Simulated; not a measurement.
Al2O3 in space group R-3 (No. 148; Al on 3a, Al on 3b, Al on 6c, O on 18f) under volume change, plane-wave PAW r²SCAN, shape and atoms relaxed at each volume.

```tsv
V (Å³/atom)	E − E(relaxed) (meV/atom)	P (GPa)	gap on the k-mesh (eV)
8.115	54.7	23.67	7.86
8.383	23.0	14.54	7.54
8.650	5.5	6.71	7.23
8.918	0.0	0.00	6.91
9.185	4.9	-5.75	6.59
9.453	18.7	-10.67	6.27
9.720	40.2	-14.88	5.97
```

Task: What does a third-order Birch–Murnaghan fit give for V₀, B₀ and B′?

Result: V₀ = 8.92 Å³/atom, B₀ = 206 GPa, B′ = 4.1.

Task: How does the gap respond to pressure near equilibrium?

Result: dE_g/d ln V ≈ -10.5 eV, so dE_g/dP = −(dE_g/d ln V)/B₀ ≈ 51 meV/GPa (for the gap sampled on this mesh).

The first step of the workflow began from a Materials Project structure, measured or hypothetical; the Crystallography Open Database copy checked does not list it. It is not the phase usual at ambient conditions (space group No. 167). The r²SCAN relaxation kept the symmetry of its start; its stability against distortions is not shown here.

Potentials: the earlier of the program's two PAW sets. The files were generated under PBE; for other functionals the program regenerates the frozen cores, and for LDA and PBEsol the local potential too.
